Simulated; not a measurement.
Data:

NbN:
Space group P-6m2 (No. 187); a = 2.9613 Å, b = 2.9613 Å, c = 2.8824 Å, α = 90.00°, β = 90.00°, γ = 120.00°

| atom | site | symmetry | x | y | z |
|---|---|---|---|---|---|
| Nb | 1f | -6m2 | 0.6667 | 0.3333 | 0.5000 |
| N | 1c | -6m2 | 0.3333 | 0.6667 | 0.0000 |

This is the PBE-relaxed structure.

All from PBE in a plane-wave PAW code, unless another level is named. Estimate the Young's modulus.

522 GPa.

What about the highest zone-centre frequency?

520 cm⁻¹.

The first step of the workflow began from a Materials Project structure, measured or hypothetical; the Crystallography Open Database files this formula in space group No. 187, but the cells were not matched. It is not the phase usual at ambient conditions (space group No. 225). The PBE relaxation kept the symmetry of its start; of distortions, only those at the zone centre were tested. No spin polarisation was allowed. As this level gives no gap, phonon frequencies hold no LO–TO term and depend on the k-mesh and smearing (Fermi–Dirac, 0.1 eV here).

Potentials: the later of the program's two PAW sets.
